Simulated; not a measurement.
Input file for the unnamed code:

Unnamed-code input:
```yaml
crystal:
  lattice:
    - [4.1639197822, 0.0, 0.0]
    - [-2.0819598911, 3.6060603107, 0.0]
    - [0.0, 0.0, 6.7674638643]
  atoms:
    - { symbol: Cd, position: [0.6666666667, 0.3333333333, 0.5001052602] }
    - { symbol: Cd, position: [0.3333333333, 0.6666666667, 0.0001052602] }
    - { symbol: S, position: [0.6666666667, 0.3333333333, 0.8768947398] }
    - { symbol: S, position: [0.3333333333, 0.6666666667, 0.3768947398] }
kpoints:
  mp_grid: { grid: [8, 8, 4] }
hamiltonian:
  xc: r2scan
  pseudopotentials: { paw: { folder: ./paw }, kind: paw }
scf:
  occupations: { method: gaussian, width: 0.01 }
relax:
  f_tol: 0.01
  max_steps: 60
  cell: { stress_tol: 0.008 }
output: { eigenvalues: true }
```

Output (shortened):

```
Relaxation: its limit of steps is 60 (relax.max_steps)
Pseudopotentials: kind: paw
Pseudopotential: Cd, paw, valence charge 20
Pseudopotential: S, paw, valence charge 6
Functional definition: r2SCAN
Crystal: 4 atoms, lattice volume = 101.616 Å³
Basis set: ecut = 500 eV, 2575 PW (Γ), exchange–correlation on 128×128×200 points (64 copies of the dense FFT grid, shifted against one another)
Bands: 32, of which v1, the nominal top of the filled ones, is band 26 counted from 1 (25 counted from 0)
Symmetry: 12 space group operations
Space group: P63mc (ITA 186), of the structure as read, at distance tolerance 4.7e-5 Å
k-points: 30 of 256 (time reversal used)
PAW frozen core: Cd, regenerated for the run's functional
PAW frozen core: S, regenerated for the run's functional
Initial density: superposition of atomic densities (chi_scale 0.1, normalization cell, long waves kept (reshape's long-wave potential 0.00 eV rms))
Initial wavefunctions: pseudopotential atomic-orbital guess
Eigensolver: davidson
Functional: x = r2scan, c = r2scan; τ floored in thin density (d = 2e-4 eV/Å³)
all-band conjugate gradients solve this SCF's bands
SCF 1 converged in 7 iterations: F = -18351.350843 eV  dr2 = 9.55e-8
relax step   1: F+E_penalty+E_count = -18351.35084343 eV  Δ(F+E_penalty+E_count) = +0.000e0 eV  max|allowed force component| = 3.057e-3 eV/Å  Δτ_max = 0.0000 Å  P = +0.025 GPa  Ω = 101.616 Å³  (7 SCF iters, dr2 threshold 1.00e-7 eV, accepted)
density extrapolation: transplant  |δρ|_rms = 2.701e-2 e/Å³  SAD shift = 1.102e-3 e/Å³
Crystal: 4 atoms, lattice volume = 101.662 Å³
Initial density: handed on by an earlier stage of this run
Initial wavefunctions: those handed on with the density
SCF 2 converged in 5 iterations: F = -18351.350831 eV  dr2 = 9.79e-10
relax step   2: F+E_penalty+E_count = -18351.35083061 eV  Δ(F+E_penalty+E_count) = +1.282e-5 eV  max|allowed force component| = 1.286e-3 eV/Å  Δτ_max = 0.0003 Å  P = -0.002 GPa  Ω = 101.662 Å³  energy of the carried Pulay correction = -1.810e-5 eV  (5 SCF …
Crystal: 4 atoms, lattice volume = 101.662 Å³
Initial wavefunctions: pseudopotential atomic-orbital guess (no wavefunctions were taken with the density)
SCF 3 converged in 6 iterations: F = -18351.350851 eV  dr2 = 6.98e-13
relax step   3: F+E_penalty+E_count = -18351.35085143 eV  Δ(F+E_penalty+E_count) = -2.082e-5 eV  max|allowed force component| = 1.284e-3 eV/Å  Δτ_max = 0.0000 Å  P = -0.002 GPa  Ω = 101.662 Å³  stress off target by 3.49e-3 GPa  SCF on the basis re-selected at …
SCF converged after 6 iterations
Stability not checked: this state was not tested for a lower state beside it, because too few of the mixer's solves of this state at the end of the SCF gave a …
Free energy (F): -18351.350851 eV
Harris-Foulkes:  -18351.350851 eV  (|F-HF|=3.64e-12)
Internal energy: -18351.350851 eV  (E = F + TS)
E sigma→0 (E₀):  -18351.350851 eV
Fermi energy:    7.117266 eV
--- Per-component energies (eV) ---
  E_band       = -1081.749934
  E_kinetic    = 1091.355708
  E_local      = -8164.936365  (includes V_loc(G=0)·N_el)
  E_nonlocal   = 311.750580
  E_hartree    = 3716.018019
  E_xc         = -464.751085
  E_vxc        = -610.821073  (∫ρ·V_xc dr)
  E_paw        = -9477.941979  (= ΣΔE_a)
  E_vpaw       = -1179.261458  (= ΣTr[D̂ρ^β])
  E_aug_tail   = 0.000016  (compensation charges beyond the density's cutoff)
  E_vtau       = 38.126666  (kinetic-family band-sum trace: ∫τ·v_τ [+ j·A + Jᵃ·Aᵃ] dr)
  E_ewald      = -5361.496684
  E_core_change = -1.349063  (= ΣΔE_core)
  E_smearing   =  0.000000  (= −TS)
  E_closure    = 0.000000  (closes the sum)
  Σ components = -18351.350851   (vs F -18351.350851, Δ=0.00e0)
--- Forces (eV/Å), atoms counted from 1 ---
  atom   1  Cd     0.00000000     0.00000000    -0.00127953
  atom   2  Cd     0.00000000     0.00000000    -0.00127953
  atom   3  S      0.00000000     0.00000000     0.00128916
  atom   4  S      0.00000000     0.00000000     0.00128916
  max |Σ_I F_I| component: 1.93e-5 eV/Å
--- Stress (GPa, compression-positive) ---
       -0.003489       0.000000       0.000000
        0.000000      -0.003489       0.000000
        0.000000       0.000000      -0.000128
  P = ⅓ Tr σ = -0.0024 GPa (-0.024 kbar)
  The stress holds the Pulay correction. Without it, at fixed plane waves, as pw.x and ABINIT print it: P = -0.0648 GPa
  The stress includes an estimate of the error left by incomplete SCF convergence (largest component  0.0000 GPa …
--- Band table (eV; the first three rows and the last of 30) ---
  k-point 0: bands = ["-97.7117", "-97.7117", "-57.8662", "-57.8657", "-57.8657", "-57.8656", "-57.8656", "-57.8656", "-6.4135", "-5.9991", "-1.5773", "-1.5723", "-1.5723", "-1.4867", "-1.4867", "-1.1551", "-1.1551", "-1.0694", "-1.0694", "-0.7315", "2.0186", …
  k-point 1: bands = ["-97.7118", "-97.7118", "-57.8661", "-57.8657", "-57.8657", "-57.8657", "-57.8656", "-57.8656", "-6.3513", "-6.0574", "-1.5628", "-1.5628", "-1.5274", "-1.5024", "-1.5024", "-1.1400", "-1.1400", "-1.0793", "-1.0793", "-0.9852", "2.6166", …
  k-point 2: bands = ["-97.7117", "-97.7117", "-57.8659", "-57.8659", "-57.8657", "-57.8657", "-57.8657", "-57.8657", "-6.2025", "-6.2025", "-1.5356", "-1.5356", "-1.5356", "-1.5356", "-1.3396", "-1.3396", "-1.1071", "-1.1071", "-1.1071", "-1.1071", "3.9019", …
  k-point 29: bands = ["-97.7117", "-97.7117", "-57.8662", "-57.8662", "-57.8659", "-57.8659", "-57.8658", "-57.8658", "-5.9089", "-5.9089", "-1.3939", "-1.3939", "-1.3680", "-1.3680", "-1.1676", "-1.1676", "-1.1184", "-1.1184", "-0.6084", "-0.6084", …
  band table: 32 of 32 bands, residual norms ≤ 1.0e-3 eV
--- Relaxed structure (2 steps of the walk, 2 accepted, 1 SCFs on fresh bases) ---
  F+E_penalty+E_count = -18351.35085143 eV   max|allowed force component| = 1.284e-3 eV/Å   (the final SCF, on the basis selected at the relaxed cell)
to start a new deck from the relaxed geometry:
  cell:  # Å, volume = 101.6623 Å³
    - [4.164687963718226, 0.0, 0.0]
    - [-2.082343981859113, 3.606725575415268, 0.0]
    - [0.0, 0.0, 6.768060885012309]
  atoms:
    - { symbol: Cd, position: [0.6666666666666665, 0.33333333333333326, 0.5000659337470889] }
    - { symbol: Cd, position: [0.33333333333333326, 0.6666666666666665, 6.593374708887467e-5] }
    - { symbol: S, position: [0.6666666666666665, 0.33333333333333326, 0.8769340662529109] }
    - { symbol: S, position: [0.33333333333333326, 0.6666666666666665, 0.3769340662529109] }
```

Cost: about 60 core-seconds (a rough figure) on shared cores.

Space group P6_3mc (wurtzite). Symmetry was held in the r²SCAN relaxation. Scalar-relativistic: spin–orbit coupling is off unless named, which matters more the heavier the elements.

Potentials: the earlier of the program's two PAW sets. The files were generated under PBE; for other functionals the program regenerates the frozen cores, and for LDA and PBEsol the local potential too.

The unnamed code is a plane-wave DFT program.
